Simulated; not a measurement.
Start of a relaxation, S put at a hollow Zn-Yb-Yb site (YbZn, Pm-3m (No. 221)):

```yaml
crystal:
  lattice:
    - [3.58838, 0.00000, 0.00000]
    - [0.00000, 5.07473, 0.00000]
    - [0.00000, 0.00000, 24.07473]
  atoms:
    - { symbol: Yb, position: [0.00000, 0.50000, 0.35307] }
    - { symbol: Zn, position: [0.50000, 0.00000, 0.35307] }
    - { symbol: Yb, position: [0.00000, 0.00000, 0.45613] }
    - { symbol: Zn, position: [0.50000, 0.50000, 0.45816] }
    - { symbol: Yb, position: [0.00000, 0.50000, 0.56313] }
    - { symbol: Zn, position: [0.50000, 0.00000, 0.55725] }
    - { symbol: S, position: [0.50000, 0.66667, 0.65285] }
```

Method: DFT PBE, scalar-relativistic, plane waves, PAW. Plane waves to 420 eV, a k mesh through Γ of 8×6×1 on the computed 7-atom cell and Gaussian smearing (0.10 eV); no spin polarisation. The cell repeats along c with a dipole correction in the vacuum.

Atoms 1, 2 (counted from 1) are held. The cell is fixed. Force threshold 0.03 eV/Å.

```
step  E − E_final (eV)  largest force (eV/Å)
   1             1.257                 2.535
   2             0.509                 1.705
   3             0.351                 1.276
   4             0.257                 1.137
   5             0.165                 0.207
   6             0.146                 0.154
   7             0.090                 0.180
   8             0.033                 0.159
   9             0.013                 0.111
  10             0.002                 0.033
  11             0.004                 0.085
  12             0.000                 0.012
  13             0.000                 0.021
```

(1) What is the final structure?

Spin-orbit coupling is left out, which matters for the bands of heavy elements. Without a Hubbard U the f levels lie too near the Fermi level, so gaps, band edges and the localisation of f electrons are unreliable. The CsCl structure is a prototype's; whether YbZn takes it wasn't checked.

## Answers

(1) 
```xyz
7
Lattice="3.5884 0.0000 0.0000 0.0000 5.0747 0.0000 0.0000 0.0000 24.0747" Properties=species:S:1:pos:R:3 pbc="T T T"
Yb    0.0000    2.5374    8.5000
Zn    1.7942    0.0000    8.5000
Yb    0.0000    0.0228   10.9043
Zn    1.7942    2.5516   11.1925
Yb    0.0000    1.7071   14.2771
Zn    1.7942   -0.8122   13.1761
S     1.7942    3.3480   15.2924
```

Wall times: PBE cell relaxation (2 atoms), 2.5 s; PBE relaxation (7 atoms), 1.7 min. They ran on 4 threads of AMD EPYC 9R45 (Zen 5). Launch command: `dft run input.yaml --threads 4 --pin off --max-ram 10240MiB --backend cpu --events-out ev --progress --plain --runs-dir out`. The times give a sense of scale, and aren't a controlled comparison. The hosts were shared, so the times are rough. The program was a development build.
